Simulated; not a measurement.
RaF2 in the CdI2-type structure

The computed numbers are results of PBEsol, scalar-relativistic (no spin polarisation) in a plane-wave PAW code at 600 eV, Γ-centred 6×6×4 mesh; PAW files: the program's generated set soft_2.

```yaml
crystal:
  lattice:
    - [4.29108, 0.00000, 0.00000]
    - [-2.14554, 3.71618, 0.00000]
    - [0.00000, 0.00000, 6.12547]
  atoms:
    - { symbol: Ra, position: [0.00000, 0.00000, 0.00000] }
    - { symbol: F, position: [0.33333, 0.66667, 0.15789] }
    - { symbol: F, position: [0.66667, 0.33333, 0.84211] }
```

This is a trial structure; measured cells of the compound in the Crystallography Open Database are in space group Fm-3m.

Masses typed (u): Ra 226.0.

What is the high-frequency dielectric tensor ε∞ (density-functional perturbation theory, local fields included)?

```
2.02 0.00 0.00
0.00 2.02 0.00
0.00 0.00 1.61
```

Give the Born effective charges (a third of the trace, site by site).

Ra 2.46; F -1.23 e.

List the optical modes at the zone centre without the LO–TO term, with degeneracy and infrared intensity.

```csv
ω (cm⁻¹),degeneracy,IR intensity ((D/Å)²/u)
171,1,1.48
184,2,12.54
205,1,0.00
230,2,0.00
```

Where do the optical modes lie for q → 0 along (0.00, 0.00, 1.00), with the long-range field?

184 (×2), 205, 222, 230 (×2) cm⁻¹.

Where do the optical modes lie for q → 0 along (0.00, 1.00, 0.00), with the long-range field?

171, 184, 205, 230 (×2), 319 cm⁻¹.

The principal values of ε∞, 1.61, 2.02, give refractive indices of 1.27, 1.42 below the gap, so the crystal is birefringent.

The mean Born charge of Ra is 2.46 against a formal +2. It exceeds the formal charge because moving the ion changes its mixing with the anions' p states, and electrons flow along the bond.

Semilocal functionals make the gap too small and so ε∞ somewhat too large. Scalar-relativistic only: spin–orbit splittings of the heavy atoms' levels are missing.

Timing: the PBEsol phonon run behind this needed 61 s on 4 threads (processor not recorded). The program was a development build.
